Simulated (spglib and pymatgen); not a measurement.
SiRh: a form to analyse

An unreduced description of a crystal follows.

```xyz
8
Lattice="0.0000 -4.6861 0.0000 0.0000 4.6861 4.6861 -4.6861 0.0000 0.0000" Properties=species:S:1:pos:R:3 pbc="T T T"
Rh    -3.9448    -0.1915     2.0981
Rh    -3.0385     1.2452     4.4411
Rh    -0.6954    -2.5345     1.1917
Rh    -1.6018    -1.0979     3.5348
Si    -3.9223     3.6108     4.4186
Si    -3.0610    -2.5571     2.0756
Si    -0.7180     1.2677     3.5573
Si    -1.5793    -0.2140     1.2143
```

### Question
Find the space group, the conventional cell and the occupied Wyckoff positions.

### Answer
Cubic, point group 23, Pearson symbol cP8; the primitive cell holds 8 atoms. Sites, in one of the equivalent choices of origin:

Space group P2₁3 (No. 198); a = b = c = 4.6861 Å, α = β = γ = 90.00°

```tsv
atom	site	symmetry	x	y	z
Si	4a	.3.	0.8419	0.8419	0.8419
Rh	4a	.3.	0.1533	0.1533	0.1533
```

Structure: Materials Project mp-1483, relaxed with DFT. Analysis: spglib and pymatgen, 0.01 Å.
